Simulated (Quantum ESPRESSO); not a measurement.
Sr₂HfO₄, space group I4/mmm (No. 139):

```yaml
crystal:
  lattice:
    - [-2.03927, 2.03927, 6.37291]
    - [2.03927, -2.03927, 6.37291]
    - [2.03927, 2.03927, -6.37291]
  atoms:
    - { symbol: Sr, position: [0.64732, 0.64732, 0.00000] }
    - { symbol: Sr, position: [0.35268, 0.35268, 0.00000] }
    - { symbol: Hf, position: [0.00000, 0.00000, 0.00000] }
    - { symbol: O, position: [0.50000, 0.00000, 0.50000] }
    - { symbol: O, position: [0.00000, 0.50000, 0.50000] }
    - { symbol: O, position: [0.83630, 0.83630, 0.00000] }
    - { symbol: O, position: [0.16370, 0.16370, 0.00000] }
```
Geometry: a computed entry of the Materials Project; it was not checked against measured cells. It is Sr2HfO4 in I4/mmm; whether this form has been observed was not checked. Stability against distortions was not tested. Forces on the atoms reach 0.21 eV/Å at this level. The run has no spin polarisation.

| site | Wyckoff letter | site symmetry |
|---|---|---|
| Sr | e | 4mm |
| Hf | a | 4/mmm |
| O1 | c | mmm |
| O2 | e | 4mm |

Cores are frozen. Against all-electron runs on small test molecules, this scheme's |Vzz| missed by −2 to +6 % on O. Sr, Hf had no test against all-electron runs. Spin–orbit coupling is left out, a limit on Hf.

**Question.** Where does symmetry force the field gradient to vanish or to be axial, and what does a PBE PAW density (pw.x of a modified build of Quantum ESPRESSO, JTH datasets) with the all-electron reconstruction of Petrilli and co-workers give?

**Answer.** 
```json
[
 {"site": "Sr", "by symmetry": "axial, η = 0 (an axis of order 3 or more)", "Vzz (a.u.)": "-0.678", "η_Q": "0.00"},
 {"site": "Hf", "by symmetry": "axial, η = 0 (an axis of order 3 or more)", "Vzz (a.u.)": "0.470", "η_Q": "0.00"},
 {"site": "O1", "by symmetry": "η is free", "Vzz (a.u.)": "-0.192", "η_Q": "0.59"},
 {"site": "O2", "by symmetry": "axial, η = 0 (an axis of order 3 or more)", "Vzz (a.u.)": "-0.291", "η_Q": "0.00"}
]
```
